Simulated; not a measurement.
ZrTiO$_{4}$ in space group Pbcn (No. 60; Zr on 4c, Ti on 4c, O on 8d, O on 8d) under volume change, r²SCAN in a plane-wave PAW code, shape and atoms relaxed at each volume.

```
V (Å³/atom)  E − E(relaxed) (meV/atom)  P (GPa)  gap on the k-mesh (eV)
-----------  -------------------------  -------  ----------------------
10.452                            71.1    23.62                    3.89
10.797                             [?]      [?]                     [?]
11.142                             7.2     6.83                    3.71
11.486                             0.0     0.00                    3.59
11.831                             6.5    -5.87                    3.49
12.175                            24.6   -10.85                    3.41
12.520                             [?]      [?]                     [?]
```

Question: What belongs in the gaps?

Answer: 
- 12.520, E − E(relaxed) (meV/atom): 52.5
- 12.520, P (GPa): -14.90
- 12.520, gap on the k-mesh (eV): 3.35
- 10.797, E − E(relaxed) (meV/atom): 30.1
- 10.797, P (GPa): 14.67
- 10.797, gap on the k-mesh (eV): 3.82

Question: What does a third-order Birch–Murnaghan fit give for V₀, B₀ and B′?

Answer: V₀ = 11.49 Å³/atom, B₀ = 208 GPa, B′ = 4.0.

Question: How does the gap respond to pressure on average, from a straight line through gap against ln V over all seven volumes?

Answer: dE_g/d ln V ≈ -3.2 eV, so dE_g/dP = −(dE_g/d ln V)/B₀ ≈ 15 meV/GPa (for the gap sampled on this mesh).

The start of the workflow was typed in or built on a structure type; neither database checked (COD, Materials Project) lists it. Whether it is the stable phase at ambient conditions was not checked. The r²SCAN relaxation kept the symmetry of its start; whether a distortion lowers the energy is not shown. The workflow began spin-polarised and lost its moments. Scalar-relativistic: spin–orbit coupling is off unless named, which matters more the heavier the elements.

Potentials: the later of the program's two PAW sets.
